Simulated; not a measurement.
A starting guess for Ta4C3:

```yaml
crystal:
  lattice:
    - [1.55500, 0.89778, 10.00000]
    - [-1.55500, 0.89778, 10.00000]
    - [0.00000, -1.79556, 10.00000]
  atoms:
    - { symbol: Ta, position: [0.70833, 0.70833, 0.70833] }
    - { symbol: C, position: [0.41667, 0.41667, 0.41667] }
    - { symbol: Ta, position: [0.12500, 0.12500, 0.12500] }
    - { symbol: Ta, position: [0.87500, 0.87500, 0.87500] }
    - { symbol: C, position: [0.58333, 0.58333, 0.58333] }
    - { symbol: Ta, position: [0.29167, 0.29167, 0.29167] }
    - { symbol: C, position: [0.00000, 0.00000, 0.00000] }
```

Problem. What pressure and largest force component does DFT-PBE with PAW potentials find here?

Solution. 12.5 GPa and 1.15 eV/Å.

Problem. Cell and atoms are relaxed under the start's symmetry. What changes?

Solution. The volume grows by 3.6 % and the energy changes by -39 meV/atom; space group R-3m. Structure at the end of this first relaxation, on a coarse k-mesh:
```yaml
crystal:
  lattice:
    - [1.57197, 0.90758, 10.14172]
    - [-1.57197, 0.90758, 10.14172]
    - [0.00000, -1.81516, 10.14172]
  atoms:
    - { symbol: Ta, position: [0.71039, 0.71039, 0.71039] }
    - { symbol: C, position: [0.41956, 0.41956, 0.41956] }
    - { symbol: Ta, position: [0.12580, 0.12580, 0.12580] }
    - { symbol: Ta, position: [0.87420, 0.87420, 0.87420] }
    - { symbol: C, position: [0.58044, 0.58044, 0.58044] }
    - { symbol: Ta, position: [0.28961, 0.28961, 0.28961] }
    - { symbol: C, position: [0.00000, 0.00000, 0.00000] }
```

The start of the workflow was typed in or built on a structure type; neither database checked (COD, Materials Project) lists it. Whether it is the stable phase at ambient conditions was not checked. The cell was relaxed with PBE under the symmetry of its start; its stability against distortions is not shown here. No spin polarisation was allowed. Spin–orbit coupling is left out wherever it is not named.

Potentials: the earlier of the program's two PAW sets.
